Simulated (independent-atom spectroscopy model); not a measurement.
Model calculation of the refractive index n = 1 − δ + i β from Henke atomic scattering factors, independent atoms; the tables cover 30 eV to 30 keV.

The intended calculation: SmSi₂Ru₂, density 8.076 g/cm³, photon energy 12398.4 eV.

**Question.** This was typed. What does the program do?

```yaml
formula: SmSi2Ru2
density: 0.8076   # g/cm3
photon_energy: 12398.4   # eV
```

**Answer.** It runs and returns δ = 9.456e-07, β = 5.349e-08. The density was typed ten times too small, and δ and β scale with it. The sound input gives δ = 9.456e-06 and β = 5.349e-07.
